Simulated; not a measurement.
A starting guess for AlGaAs2:

```
CELL_PARAMETERS angstrom
      4.00010     0.00000     0.00000
      0.00000     4.00010     0.00000
      0.00000     0.00000    22.62800
ATOMIC_POSITIONS crystal
  Ga 0.50000 0.00000 0.81275
  As 0.00000 0.00000 0.87517
  Ga 0.00000 0.50000 0.93758
  As 0.50000 0.50000 0.00000
  Ga 0.50000 0.00000 0.06242
  As 0.00000 0.00000 0.12483
  Ga 0.00000 0.50000 0.18725
  As 0.50000 0.50000 0.24966
  Al 0.50000 0.00000 0.31216
  As 0.00000 0.00000 0.37475
  Al 0.00000 0.50000 0.43733
  As 0.50000 0.50000 0.50000
  Al 0.50000 0.00000 0.56267
  As 0.00000 0.00000 0.62525
  Al 0.00000 0.50000 0.68784
  As 0.50000 0.50000 0.75034
```

Question: What pressure and largest force component does DFT-r²SCAN with PAW potentials find here?

Answer: 0.6 GPa and 0.05 eV/Å.

Question: Cell and atoms are relaxed under the start's symmetry. What changes?

Answer: The volume grows by 0.8 % and the energy changes by 0 meV/atom; space group P-4m2. Structure at the end of this first relaxation, on a coarse k-mesh:
```
CELL_PARAMETERS angstrom
      4.01294     0.00000     0.00000
      0.00000     4.01294     0.00000
      0.00000     0.00000    22.65574
ATOMIC_POSITIONS crystal
  Ga 0.50000 0.00000 0.81287
  As 0.00000 0.00000 0.87525
  Ga 0.00000 0.50000 0.93761
  As 0.50000 0.50000 0.00000
  Ga 0.50000 0.00000 0.06239
  As 0.00000 0.00000 0.12475
  Ga 0.00000 0.50000 0.18713
  As 0.50000 0.50000 0.24979
  Al 0.50000 0.00000 0.31214
  As 0.00000 0.00000 0.37474
  Al 0.00000 0.50000 0.43737
  As 0.50000 0.50000 0.50000
  Al 0.50000 0.00000 0.56263
  As 0.00000 0.00000 0.62526
  Al 0.00000 0.50000 0.68786
  As 0.50000 0.50000 0.75021
```

The start of the workflow was typed in or built on a structure type; neither database checked (COD, Materials Project) lists it. Its standing as an ambient phase is unchecked. The r²SCAN relaxation kept the symmetry of its start; whether a distortion lowers the energy is not shown.

Potentials: the earlier of the program's two PAW sets. The files were generated under PBE; for other functionals the program regenerates the frozen cores, and for LDA and PBEsol the local potential too.
